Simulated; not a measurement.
VO₂ (rutile)

```xyz
6
Lattice="4.5414 0.0000 0.0000 0.0000 4.5414 0.0000 0.0000 0.0000 2.8318" Properties=species:S:1:pos:R:3 pbc="T T T"
V      0.0000     0.0000     0.0000
V      2.2707     2.2707     1.4159
O      1.3639     1.3639     0.0000
O      3.6346     0.9067     1.4159
O      0.9067     3.6346     1.4159
O      3.1774     3.1774     0.0000
```

The relaxed cell is deformed in two ways at once: its volume V is scaled, and at that volume it is stretched along z (the c axis of the conventional cell) so that c/a changes. Fractional atomic positions are held.

Computed with r2SCAN (plane waves to 500 eV, PAW, scalar-relativistic). k mesh 10×10×16 (Γ-centred), Fermi-Dirac smearing 0.05 eV. E stands for the smeared free energy. As the atoms are clamped, bonds stretch with the cell, which overstates energies and stresses. With partly filled bands, the response to shear is sensitive to the k mesh, so small differences along c/a are uncertain. Relaxed VO2 ends ferromagnetic. The PAW data are the program's earlier set. This is a high-temperature form of VO2. VO2 is run spin-polarised and with no Hubbard U. VO2 was relaxed with its symmetry unable to fall. The magnetic order is the one the run started from; other orders were not tried. The last digit holds for this mesh only.

Changes of ΔE (eV/atom) from the point V/V₀ = 1.000, (c/a)/(c/a)₀ = 1.000 when one coordinate moves alone (two changes are said to add if the coupling is within 5 % of the smaller one, nearly so within 20 %):

```json
[
 {"point": "V/V₀ = 1.000, (c/a)/(c/a)₀ = 0.880", "change": "0.1113"},
 {"point": "V/V₀ = 1.000, (c/a)/(c/a)₀ = 0.940", "change": "0.0253"},
 {"point": "V/V₀ = 0.960, (c/a)/(c/a)₀ = 1.000", "change": "0.0140"},
 {"point": "V/V₀ = 0.980, (c/a)/(c/a)₀ = 1.000", "change": "0.0034"},
 {"point": "V/V₀ = 1.020, (c/a)/(c/a)₀ = 1.000", "change": "0.0031"},
 {"point": "V/V₀ = 1.040, (c/a)/(c/a)₀ = 1.000", "change": "0.0121"},
 {"point": "V/V₀ = 1.000, (c/a)/(c/a)₀ = 1.060", "change": "0.0204"},
 {"point": "V/V₀ = 1.000, (c/a)/(c/a)₀ = 1.120", "change": "0.0326"}
]
```

Question: What is the change at V/V₀ = 0.960, (c/a)/(c/a)₀ = 1.060, where both move, and how far is it from the sum?

Answer: The sum of the single changes is 0.0140 + (0.0204) = 0.0344; the calculation gives 0.0313, so the coupling contributes -0.0031 (over 20 % of the smaller single change, not additive).

(Under strain, the slope of the energy per volume gives the stress and its curvature an elastic modulus.)
